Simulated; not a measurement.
**Y3Tl5: field gradients at two levels of theory**

Cell: a Materials Project structure (computed, not necessarily an observed phase).

```cif
data_Y3Tl5
_symmetry_space_group_name_H-M 'Cmcm'
_symmetry_Int_Tables_number 63
_cell_length_a 9.9936
_cell_length_b 8.1332
_cell_length_c 10.5066
_cell_angle_alpha 90.000
_cell_angle_beta 90.000
_cell_angle_gamma 90.000
loop_
_atom_site_label
_atom_site_type_symbol
_atom_site_symmetry_multiplicity
_atom_site_Wyckoff_symbol
_atom_site_fract_x
_atom_site_fract_y
_atom_site_fract_z
Y1 Y 8 e 0.2043 0.0000 0.0000
Y5 Y 4 c 0.5000 0.1173 0.2500
Tl7 Tl 8 g 0.7203 0.7935 0.2500
Tl11 Tl 4 c 0.5000 0.5062 0.2500
Tl13 Tl 8 f 0.5000 0.8050 0.0387
```

One atom of each set is listed; the run and its k-mesh use a cell of 16 atoms with edges of 6.44, 6.44, 10.51 Å.

First run. All values are calculated (DFT, PBE, plane waves and PAW, scalar-relativistic, 420 eV cutoff, Γ-centred 5×5×3 k-points, Fermi–Dirac smearing 0.05 eV), not measured.

| site | V_zz (10²¹ V/m²) | η |
| --- | --- | --- |
| Y1 | -1.93 | 0.83 |
| Y5 | 0.90 | 0.99 |
| Tl7 | 21.5 | 0.01 |
| Tl11 | -21.3 | 0.16 |
| Tl13 | 14.13 | 0.11 |

Second run. The same atoms and settings, except that the functional is r2SCAN and the cutoff is 500 eV.

Question: Given the first result, estimate the second.

Answer: 

| site | V_zz | η | change of V_zz |
| --- | --- | --- | --- |
| Y1 | -2.03 | 0.78 | -0.10 |
| Y5 | -1.10 | 0.78 | – |
| Tl7 | 24.4 | 0.08 | +2.81 |
| Tl11 | -24.2 | 0.15 | -2.88 |
| Tl13 | 15.82 | 0.13 | +1.69 |

The largest change of V_zz along a kept axis is on Tl11, from -21.3 to -24.2. In per cent, |V_zz| changes by +12 to +14 on Tl (all sites that start above 2). On Y5 the largest principal value lies along another axis in the second run, so the two V_zz can't be compared directly.

With no gap above 0.1 eV, as in a metal, the gradients can converge slowly in k. Spin–orbit coupling is left out, which by the program's warning shifts gradients at and beside heavy atoms such as Tl by some per cent, and by up to a factor of two.

Run times: of two timed runs behind this (inputs of 16 atoms), the shorter needed 66 s of wall time and the longer 2.3 min, on one thread of Arm Neoverse V2. Launch command: `dft run input.yaml --threads 1 --pin off --max-ram 3072MiB --backend cpu --events-out ev --progress --plain --runs-dir out`. The hosts were shared, and the program was a development build.
